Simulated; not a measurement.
Consider the following.

CrO₂:
```cif
data_Cr2O4
_chemical_formula_sum 'Cr2 O4'
_space_group_name_H-M_alt 'P 1'
_space_group_IT_number 1
_cell_length_a 4.39156
_cell_length_b 4.39239
_cell_length_c 2.88842
_cell_angle_alpha 90.000
_cell_angle_beta 90.000
_cell_angle_gamma 90.000
loop_
_space_group_symop_operation_xyz
  'x, y, z'
loop_
_atom_site_label
_atom_site_type_symbol
_atom_site_fract_x
_atom_site_fract_y
_atom_site_fract_z
_atom_site_occupancy
Cr1 Cr 0.50000 0.50000 0.50000 1
Cr2 Cr 0.00000 0.00000 0.00000 1
O1 O 0.80329 0.19655 0.50000 1
O2 O 0.19671 0.80345 0.50000 1
O3 O 0.30329 0.30345 0.00000 1
O4 O 0.69671 0.69655 0.00000 1
```
The run is spin-polarised.

This is the PBEsol-relaxed structure.

Problem. All from DFT-PBEsol with PAW potentials, unless another level is named. Predict the magnetic order.

Solution. ferromagnetic.

Space group Pnnm, only very slightly distorted from P4_2/mnm (rutile). Symmetry was held in the PBEsol relaxation. Spin order of the final state: ferromagnetic, chosen from 5 collinear starts compared on coarse meshes (ties went to the first, and starts can fall back to one state), not a proven ground state. Textbook magnetic order: ferromagnetic. No Hubbard U is applied.

Potentials: the later of the program's two PAW sets.
